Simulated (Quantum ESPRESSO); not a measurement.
# Quadrupole interaction in CaCl₂ (changed cell)

```xyz
6
Lattice="6.4052 0.0000 0.0000 0.0000 6.4052 0.0000 0.0000 0.0000 4.1843" Properties=species:S:1:pos:R:3 pbc="T T T"
Ca     3.2026     3.2026     2.0922
Ca     0.0000     0.0000     0.0000
Cl     4.4915     4.4915     0.0000
Cl     1.9138     1.9138     0.0000
Cl     5.1164     1.2888     2.0922
Cl     1.2888     5.1164     2.0922
```
The cell was made here from a computed Materials Project entry: Cl3 and its equivalents moved by 0.04 Å along (0.71, 0.71, 0.00), space group kept. The parent is CaCl2 in P4₂/mnm; whether this form has been observed was not checked. Stability against distortions was not tested.

Computed: field gradients by a PBE PAW density (pw.x of a modified build of Quantum ESPRESSO, JTH datasets) with the all-electron reconstruction of Petrilli and co-workers, 25 Ha, k-mesh 4×4×6 through Γ.

```tsv
site	site symmetry	Vzz (a.u.)	η_Q	∣C_Q∣ (MHz)
Ca (atoms 1, 2)	mmm	0.103	0.67	0.99 (⁴³Ca)
Cl (atoms 3, 4, 5, 6)	m2m	-0.546	0.48	10.5 (³⁵Cl)
```

Quadrupole moments taken as inputs (sizes, barn, from the tables of PySCF and pymatgen): ⁴³Ca 0.0408, ³⁵Cl 0.0817.

Principal values are ordered |Vxx| ≤ |Vyy| ≤ |Vzz|, η = (Vxx − Vyy)/Vzz, and C_Q = eQVzz/h is given by its size. Cores are frozen. Against all-electron runs on small test molecules, this scheme's |Vzz| missed by −3 to −9 % on Cl. Ca had no test against all-electron runs. The structure is static (0 K, no zero-point motion).
